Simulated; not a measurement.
The relaxed structure here is a generated cell of TiB2: the first start was made by placing the elements on the sites of a structure type, and the end was not matched to a known phase here, so it may be hypothetical. Known forms of TiB2 include space group No. 191.

A relaxed structure of TiB$_{2}$. Computed with PBE (plane waves to 420 eV, PAW, scalar-relativistic).

```cif
data_B4Ti2
_chemical_formula_sum 'B4 Ti2'
_space_group_name_H-M_alt 'P 1'
_space_group_IT_number 1
_cell_length_a 5.09160
_cell_length_b 4.65106
_cell_length_c 3.86787
_cell_angle_alpha 72.752
_cell_angle_beta 60.738
_cell_angle_gamma 46.510
loop_
_space_group_symop_operation_xyz
  'x, y, z'
loop_
_atom_site_label
_atom_site_type_symbol
_atom_site_fract_x
_atom_site_fract_y
_atom_site_fract_z
_atom_site_occupancy
B1 B 0.63099 0.36901 0.63099 1
B2 B 0.36901 0.63099 0.36901 1
B3 B 0.61901 0.88099 0.61901 1
B4 B 0.88099 0.61901 0.88099 1
Ti1 Ti 0.00000 0.00000 0.00000 1
Ti2 Ti 0.25000 0.25000 0.25000 1
```

**Question.** Determine the symmetry and give the standard cell with its independent sites.

**Answer.** Space group Fddd, origin choice 1 (No. 70); a = 4.619 Å, b = 6.205 Å, c = 8.074 Å, α = 90.00°, β = 90.00°, γ = 90.00°

```
atom  site  symmetry       x       y       z
----  ----  --------  ------  ------  ------
B      16f       .2.  0.0000  0.3690  0.0000
Ti      8a       222  0.0000  0.0000  0.0000
```

**Question.** Give the shortest distances between elements (the closest pairs, up to four, under 3.6 Å).

**Answer.** B–B 1.63 Å; B–Ti 2.29 Å; Ti–Ti 2.80 Å.

```json
{
 "volume_per_atom": "9.64 Å³",
 "density": "3.99 g/cm³",
 "band_gap": "zero (metallic)",
 "Density of states at the Fermi level": "about 0.31 states/eV/atom (0.05 eV Fermi–Dirac broadening, 14×14×14 k-mesh)"
}
```

No spin polarisation in the result.

The run could not lose the symmetry of its start, so the end can be a saddle point.
